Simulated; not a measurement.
Question: Monolayer Ta₂NTe₂ (M2XT2 MXene (fcc sites)-type, P-3m1 in the vacuum cell, 5 atoms) is relaxed with plane-wave PAW r²SCAN+D4. What in-plane lattice and thickness result?

Answer: a = 3.447 Å; 6.06 Å between the outermost nuclei.

Electronic character: metallic. Work function: 4.03 eV. Gap with spin–orbit coupling: none. Bader charges: Te -0.58, Ta +1.48, N -1.78 e.

The layer was typed in or built on a layer type; whether it exists free-standing was not checked. The cell was relaxed with r²SCAN+D4 under the symmetry of its start; its stability against distortions is not shown here. The workflow began spin-polarised and lost its moments. Spin–orbit coupling is left out wherever it is not named.

Potentials: the later of the program's two PAW sets.
